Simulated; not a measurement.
Au:
```xyz
2
Lattice="4.4746 0.0000 0.0000 -2.2373 3.8751 0.0000 0.0000 0.0000 26.0000" Properties=species:S:1:pos:R:3 pbc="T T F"
Au     0.0000     2.5834    13.0000
Au     2.2373     1.2917    13.0000
```
The layer is periodic in x and y and isolated along z.

Relaxed with PBE.

Q: All from PBE (plane waves, PAW), unless another level is named. Give the electronic character.

A: metallic.

Q: Give the gap with spin–orbit coupling.

A: none by the run's classification as a metal, but this is a close call: on the 12 × 12 k-mesh alone, filled and empty states are 0.07 eV apart.

Q: Next, the work function?

A: 5.84 eV.

Space group P6/mmm (flat honeycomb-type). The layer was typed in or built on a layer type; whether it exists free-standing was not checked. It is flat by the symmetry kept. The PBE relaxation kept the symmetry of its start; its stability against distortions is not shown here. Scalar-relativistic: spin–orbit coupling is off unless named, which matters more the heavier the elements.

Potentials: the later of the program's two PAW sets.
